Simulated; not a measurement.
GeSe:
```xyz
8
Lattice="11.0148 0.0000 0.0000 0.0000 3.7902 0.0000 0.0000 0.0000 4.5893" Properties=species:S:1:pos:R:3 pbc="T T T"
Ge     1.3817     0.9475     0.5403
Ge     9.6331     2.8426     4.0490
Ge     4.1257     2.8426     2.8349
Ge     6.8892     0.9475     1.7543
Se     9.3757     0.9475     2.3521
Se     1.6392     2.8426     2.2371
Se     7.1466     2.8426     0.0575
Se     3.8683     0.9475     4.5317
```

DFT-r²SCAN+D4 with PAW potentials gives a gap of 1.07 eV without spin–orbit coupling, maximum at Γ, minimum at Γ.

Problem. What happens when spin–orbit coupling is switched on?

Solution. The gap falls by 0.02 eV, to 1.05 eV; maximum at Γ, minimum at Γ.

Problem. Give the electron effective mass with spin–orbit coupling.

Solution. 0.097, 1.3, 2.6 mₑ (principal values).

Problem. Give the hole effective mass with spin–orbit coupling.

Solution. 0.56, 1.3, 2.4 mₑ (principal values).

Space group Pnma. The cell was relaxed with r²SCAN+D4 under the symmetry of its start.

Potentials: the earlier of the program's two PAW sets. The files were generated under PBE; for other functionals the program regenerates the frozen cores, and for LDA and PBEsol the local potential too.
